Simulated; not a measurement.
## CuAu-type RaRe

The computed numbers are results of r²SCAN, scalar-relativistic (no spin polarisation) in a plane-wave PAW code at 600 eV, 10×10×6 k-mesh, Gaussian smearing of 0.05 eV; PAW files: the program's generated set soft_2.

```
Ra Re
1.0
     3.50699    0.00000    0.00000
     0.00000    3.50699    0.00000
     0.00000    0.00000    5.47593
Ra Re
1 1
Cartesian
  0.0000 0.0000 0.0000
  1.7535 1.7535 2.7380
```

The structure was built from a prototype; whether the compound forms in it isn't claimed.

At this volume the pressure is -9.0 GPa, so the search was stopped short, and this level's equilibrium lies at a smaller volume.

The cell has space group P4/mmm (read at 0.01 Å). In it the stress is -9.04, -9.04, -8.83, 0.00, 0.00, 0.00 GPa, so the shape isn't fully relaxed, and the largest force component 0.000 eV/Å. Each change below starts from this cell, without further relaxation. Stress is in GPa, positive in compression, in the order xx, yy, zz, yz, xz, xy; energies are counted from the cell above and are free energies with the smearing's entropy, which match forces and stress in a metal.

**Question.** What happens when atom 2 (Re) is moved by 0.08 Å along y?

**Answer.** The energy changes by 3.1 meV per cell, and the force on it along the shift is -0.077 eV/Å (−F/u = 0.96 eV/Å²). Stress: -9.02, -9.04, -8.81, 0.00, 0.00, 0.00.
```
atom  Fx (eV/Å)      Fy     Fz
 Ra1      0.000   0.077  0.000
 Re2      0.000  -0.077  0.000
```
In a harmonic crystal the energy would rise by −½F·u = ½ × 0.96 × 0.08² eV = 3.1 meV, which matches.

**Question.** What stress follows from an engineering strain of -1 % in yy, atoms carried along?

**Answer.** -8.74, -9.11, -8.64, 0.00, 0.00, 0.00 GPa; the energy changes by -38.2 meV per cell.
The stress changes with the wrong sign for a stable crystal (a clamped-atom constant of about -7.3 GPa), so the cell is unstable against this strain on this mesh; in a metal a finer mesh can change the sign.

**Question.** All atoms and the cell are disturbed at random:
```xyz
2
Lattice="3.5166 -0.0088 0.0390 -0.0088 3.4808 -0.0387 0.0610 -0.0604 5.5261" Properties=species:S:1:pos:R:3 pbc="T T T"
Ra   -0.0338    0.1018   -0.1472
Re    1.8182    1.6040    2.9104
```
Give the energy change, the stress and the forces.

**Answer.** 83.4 meV per cell; stress -7.97, -8.55, -7.40, -0.35, -0.11, 0.01 GPa.
```
atom  Fx (eV/Å)      Fy      Fz
 Ra1      0.039  -0.182   0.361
 Re2     -0.039   0.182  -0.361
```

Spin–orbit coupling, which matters for such heavy elements, is left out.

Timing: 4 timed runs behind this (r2SCAN single point; inputs of 2 atoms) took 8.5 to 33 s of wall time each, on 2 threads (processor not recorded). The program was a development build.
